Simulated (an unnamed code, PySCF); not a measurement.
H3OSi (SMILES [O][SiH3], multiplicity 2): properties at several levels of theory

**Molecular properties.** Dipole moment: 1.78 D (B3LYP/def2-TZVPD, PySCF) [1]. Dipole moment: 1.73 D (CAM-B3LYP/def2-TZVPD, PySCF) [1]. Dipole moment: 1.96 D (PBE/def2-TZVPD, PySCF) [1]. Dipole moment: 1.70 D (PBE0/def2-TZVPD, PySCF) [1]. Mean static polarisability: 34.4 bohr³ (B3LYP/def2-TZVPD, PySCF) [1]. Mean static polarisability: 33.5 bohr³ (CAM-B3LYP/def2-TZVPD, PySCF) [1]. Mean static polarisability: 37.1 bohr³ (PBE/def2-TZVPD, PySCF) [1]. Mean static polarisability: 33.9 bohr³ (PBE0/def2-TZVPD, PySCF) [1]. Atomisation energy: 336.8 kcal/mol (CCSD(T)/CBS(cc-pV(T+d)Z,cc-pV(Q+d)Z) + [CCSDT(Q) - CCSD(T)]/cc-pV(T+d)Z + core + X2C, the unnamed code) [2].

[1] gas phase, geometry B3LYP-D3(BJ)/def2-TZVP. [2] electronic, to ground-state atoms. No spin-orbit coupling.

Each value carries the errors of the level beside it; levels differ from row to row.
